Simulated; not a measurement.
A starting guess for LaS:

```xyz
2
Lattice="0.0000 2.9270 2.9270 2.9270 0.0000 2.9270 2.9270 2.9270 0.0000" Properties=species:S:1:pos:R:3 pbc="T T T"
S      2.9270     2.9270     2.9270
La     0.0000     0.0000     0.0000
```

What pressure does DFT-r²SCAN with PAW potentials find here?

1.6 GPa.

Cell and atoms are relaxed under the start's symmetry. What changes?

The volume grows by 1.9 % and the energy changes by -2 meV/atom; space group Fm-3m. Structure at the end of this first relaxation, on a coarse k-mesh:
```xyz
2
Lattice="0.0000 2.9451 2.9451 2.9451 0.0000 2.9451 2.9451 2.9451 0.0000" Properties=species:S:1:pos:R:3 pbc="T T T"
S      2.9451     2.9451     2.9451
La     0.0000     0.0000     0.0000
```

The workflow started from an entry of the Crystallography Open Database (COD). Its standing as an ambient phase is unchecked. Symmetry was held in the r²SCAN relaxation; whether a distortion lowers the energy is not shown. Scalar-relativistic: spin–orbit coupling is off unless named, which matters more the heavier the elements.

Potentials: the later of the program's two PAW sets.
